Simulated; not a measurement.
An input:

Input:
```yaml
crystal:
  lattice:
    - [3.1297616389, 0.0, 0.0]
    - [-1.5648808194, 2.7104530871, 0.0]
    - [0.0, 0.0, 5.0173762957]
  atoms:
    - { symbol: Al, position: [0.6666666667, 0.3333333333, 0.4992352114] }
    - { symbol: Al, position: [0.3333333333, 0.6666666667, 0.9992352114] }
    - { symbol: N, position: [0.6666666667, 0.3333333333, 0.8807647886] }
    - { symbol: N, position: [0.3333333333, 0.6666666667, 0.3807647886] }
kpoints:
  mp_grid: { grid: [10, 10, 6] }
basis: { xc_grid: 2 }
hamiltonian:
  xc: pbe
  pseudopotentials: { paw: { folder: ./paw }, kind: paw }
scf:
  occupations: { method: gaussian, width: 0.01 }
relax:
  f_tol: 0.01
  max_steps: 60
  cell: { stress_tol: 0.03 }
output: { eigenvalues: true }
```

Question: How many symmetry operations and irreducible k-points will the run report?

Answer: 12 operations, 56 of 600 k-points.

Question: With a cutoff of 420 eV, how many plane waves at Γ?

Answer: 833.

It took roughly 5 core-seconds on shared server cores.

Space group P6_3mc (wurtzite). Symmetry was held in the PBE relaxation.

Potentials: the earlier of the program's two PAW sets.

The program is a plane-wave DFT code.
